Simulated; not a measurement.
Si5Ge and its competing phases

Theory: DFT PBE, scalar-relativistic, plane waves, PAW. Settings: cutoff 420 eV, Γ-centred meshes spaced at most about 0.3 Å⁻¹, and about 0.25 Å⁻¹ or finer for metals (2π included), Gaussian smearing. No spin polarisation.

Formation energies are uncorrected and refer to the elements' standard structures at the same level.

Temperature and zero-point effects are left out.

The competitors are the elements and 3 reference phases of this chemical system (from databases or known types: Si7Ge, SiGe, SiGe2), relaxed at the same level; other known phases may be missing.

The candidate was reached from: random cell.

```cif
data_structure
_symmetry_space_group_name_H-M 'P4/mmm'
_symmetry_Int_Tables_number 123
_cell_length_a 4.8197
_cell_length_b 4.8197
_cell_length_c 4.9315
_cell_angle_alpha 90.000
_cell_angle_beta 90.000
_cell_angle_gamma 90.000
_cell_volume 114.56
loop_
_atom_site_label
_atom_site_type_symbol
_atom_site_symmetry_multiplicity
_atom_site_Wyckoff_symbol
_atom_site_fract_x
_atom_site_fract_y
_atom_site_fract_z
_atom_site_occupancy
Si1 Si 1 d 0.50000 0.50000 0.50000 1
Si2 Si 2 g 0.00000 0.00000 0.25394 1
Si3 Si 2 f 0.00000 0.50000 0.00000 1
Ge1 Ge 1 c 0.50000 0.50000 0.00000 1
```

Q: Where does it stand against these competitors?

A: Not stable. Its formation energy is 0.779 eV/atom. The lowest competing mixture at this composition is this:

```
phase  space group   source  share of atoms  ΔE_f (eV/atom)
   Si            -  element          0.8333         -0.0007
   Ge            -  element          0.1667         -0.0032
```

The lowest database cells of Si (-0.0007) and Ge (-0.0032) lie slightly below the reference, hence the non-zero entries.

The mixture lies at -0.001 eV/atom, and the candidate lies 0.78 eV/atom above it. The candidate matches no cell in the subsets of the Crystallography Open Database and the Materials Project at hand. A phase this far over the hull is unlikely to be made.
